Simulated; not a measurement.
## SnO, first-principles data

SnO:
```yaml
crystal:
  lattice:
    - [0.00000, 2.70490, 2.70490]
    - [2.70490, 0.00000, 2.70490]
    - [2.70490, 2.70490, 0.00000]
  atoms:
    - { symbol: O, position: [0.25000, 0.25000, 0.25000] }
    - { symbol: Sn, position: [0.00000, 0.00000, 0.00000] }
```

Space group F-43m (No. 216), zinc blende; conventional cell a = b = c = 5.410 Å, α = β = γ = 90.00°.

Method: r²SCAN in a plane-wave PAW code. The cell and atoms are relaxed at this level. Other levels are named where they apply.

Cell and energy:

```
Property                                                       Value
-----------------------------------------------------  -------------
Volume per atom                                             19.79 Å³
Density                                                   5.65 g/cm³
Formation energy from the elements (no fitted shifts)  -0.70 eV/atom
```

Electronic structure:

```
Quantity                                                                     Value
------------------------------------  --------------------------------------------
Electronic character                                             metallic (no gap)
Density of states at the Fermi level  0.20 states/eV per atom (mean over ±0.08 eV)
Gap with spin–orbit coupling                                       none (metallic)
```

Mechanics:

```
Quantity                                                               Result
-------------------------------------  --------------------------------------
Bulk modulus (Birch–Murnaghan fit)                                   66.1 GPa
Pressure derivative B′                                                    3.4
Elastic constants (relaxed ions, GPa)     C11 = 66.5, C12 = 66.2, C44 = -47.3
Mechanical stability                   unstable (C has a negative eigenvalue)
```

Charges:

```
Item                        Result
-------------  -------------------
Bader charges  O -1.29, Sn +1.29 e
```

The start of the workflow was typed in or built on a structure type; neither database checked (COD, Materials Project) lists it. It is not the phase usual at ambient conditions (space group No. 129). The r²SCAN relaxation kept the symmetry of its start. The volume moved by 18 % from the start of the relaxation. As this level gives no gap, shear constants depend on the k-mesh and smearing (Fermi–Dirac, 0.1 eV here). The references are the lowest solids computed at this level, not always the standard phases (solids in place of the gases). Spin–orbit coupling is left out wherever it is not named.

Potentials: the later of the program's two PAW sets.
